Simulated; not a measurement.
K$_{4}$CdP$_{2}$ in space group R-3m (No. 166; K on 6c, K on 6c, Cd on 3b, P on 6c) at seven volumes, PBEsol (plane waves, PAW), shape and atoms relaxed at each. One row is withheld.

| V (Å³/atom) | P (GPa) | gap on the k-mesh (eV) |
|---|---|---|
| 31.905 | 2.03 | 1.04 |
| 32.957 | 1.24 | 0.98 |
| 34.008 | 0.57 | 0.92 |
| 35.060 | 0.00 | 0.86 |
| 36.112 | ? | ? |
| 37.164 | -0.89 | 0.75 |
| 38.216 | -1.24 | 0.70 |

### Question
Fit the shown pressures and predict the withheld one.

### Answer
P = (3/2)B₀(x^(7/2) − x^(5/2))[1 + (3/4)(B′ − 4)(x − 1)] with x = (V₀/V)^(2/3). Least squares on the six rows gives V₀ = 35.063 Å³/atom, B₀ = 17.4 GPa, B′ = 4.45. At V = 36.112, x = 0.9805 and P = -0.48 GPa. The run itself gave -0.49 GPa.

### Question
Do the same for the gap.

### Answer
A parabola in y = ln(V/V₀) gives E_g = 0.86 + (-1.9)y + (0)y² eV; at y = 0.0295 that is 0.80 eV. The run gave 0.80 eV.

The first step of the workflow began from a Materials Project structure, measured or hypothetical; the Crystallography Open Database copy checked does not list it. Its standing as an ambient phase is unchecked. The PBEsol relaxation kept the symmetry of its start; its stability against distortions is not shown here. Spin–orbit coupling is left out wherever it is not named.

Potentials: the later of the program's two PAW sets.
